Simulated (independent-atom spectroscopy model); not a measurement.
Line intensities are computed for a thin foil, without absorption or detector efficiency. Only a fixed set of main lines is modelled (Kα, Kβ; from Sc Lℓ, Lη, Lα, Lβ1-4,6,15, Lγ1-3; from Gd Mα and Mβ, which are rough), and Siegbahn partners within 80 eV are merged at their weighted mean. Lines under 0.5 % are left out. Conditions: 200 keV beam, spectrum up to 20 keV.

Q: Every element of the compound shows at least one peak. Which elements are present, and in what ratio?

| energy (keV) | relative intensity |
| --- | --- |
| 1.740 | 100.0 |
| 1.836 | 2.8 |
| 3.954 | 3.1 |
| 4.331 | 1.0 |
| 4.465 | 80.6 |
| 4.827 | 35.9 |
| 4.897 | 14.2 |
| 4.994 | 0.70 |
| 5.157 | 12.7 |
| 5.531 | 5.8 |
| 5.804 | 3.2 |

In this model the signal per atom, relative to the largest, is 0.931 for the peak at 1.740, 1.00 for the peak at 4.465.

A: Ba₃Si₄. Assignments: 1.740 Si Kα1,2, 1.836 Si Kβ1,3, 3.954 Ba Lℓ, 4.331 Ba Lη, 4.465 Ba Lα1,2, 4.827 Ba Lβ1, 4.897 Ba Lβ3,4, 4.994 Ba Lβ6, 5.157 Ba Lβ2,15, 5.531 Ba Lγ1, 5.804 Ba Lγ2,3. Intensity over signal per atom gives Si 100.0/0.931 ≈ 110, Ba 80.6/1.00 ≈ 81, in the ratio 4 : 3.
